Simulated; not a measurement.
Y (fcc (Cu type), Fm-3m) at seven volumes, PBEsol (plane waves, PAW), scaled uniformly. One row is withheld.

```
V (Å³/atom)  P (GPa)
-----------  -------
28.050          4.57
28.975          2.85
29.900          1.34
30.824          0.00
31.749             ?
32.674         -2.21
33.599         -3.13
```

Task: Fit the shown pressures and predict the withheld one.

Result: Third-order Birch–Murnaghan: P = (3/2)B₀(x^(7/2) − x^(5/2))[1 + (3/4)(B′ − 4)(x − 1)] with x = (V₀/V)^(2/3). Least squares on the six rows gives V₀ = 30.827 Å³/atom, B₀ = 41.73 GPa, B′ = 3.19. At V = 31.749, x = 0.9805 and P = -1.17 GPa. The run itself gave -1.17 GPa.

The workflow started from a Materials Project entry (that database holds measured and hypothetical structures alike); the Crystallography Open Database files this formula in space group No. 225, but the cells were not matched. It is not the phase usual at ambient conditions (space group No. 194). Symmetry was held in the PBEsol relaxation; its stability against distortions is not shown here. No spin polarisation was allowed.

Potentials: the earlier of the program's two PAW sets. The files were generated under PBE; for other functionals the program regenerates the frozen cores, and for LDA and PBEsol the local potential too.
